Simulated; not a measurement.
The relaxed structure here is a generated cell of Os: the first start was made by placing the elements on the sites of a structure type, and the end was not matched to a known phase here, so it may be hypothetical. Known forms of Os include space group No. 194.

The end point of a relaxation of Os. Calculation: r2SCAN (plane waves to 500 eV, PAW, scalar-relativistic).

```
CELL_PARAMETERS angstrom
      4.29355     0.00000     0.00000
     -2.14677     3.71832     0.00000
      0.00000     0.00000     2.70632
ATOMIC_POSITIONS crystal
  Os 0.00000 0.00000 0.00000
  Os 0.33333 0.66667 0.50000
  Os 0.66667 0.33333 0.50000
```

**Question.** Find the space group and the Wyckoff positions (tolerance 0.01 Å).

**Answer.** Space group P6/mmm (No. 191); a = b = 4.2935 Å, c = 2.7063 Å, α = β = 90.00°, γ = 120.00°

```json
[
 {"atom": "Os", "site": "1a", "symmetry": "6/mmm", "x": "0.0000", "y": "0.0000", "z": "0.0000"},
 {"atom": "Os", "site": "2d", "symmetry": "-6m2", "x": "0.3333", "y": "0.6667", "z": "0.5000"}
]
```

**Question.** Give the shortest distances between elements (the closest pairs, up to four, under 3.6 Å).

**Answer.** Os–Os 2.48 Å.

```json
{
  "volume_per_atom": "14.40 Å³",
  "band_gap": "no gap (metallic)",
  "Density of states at the Fermi level": "about 0.66 states/eV/atom (0.05 eV Fermi–Dirac broadening, 13×13×17 k-mesh)"
}
```

No spin polarisation in the result.

The run could not lose the symmetry of its start, so the end can be a saddle point.

All atoms sit on sites fixed by symmetry, so only the cell could relax.
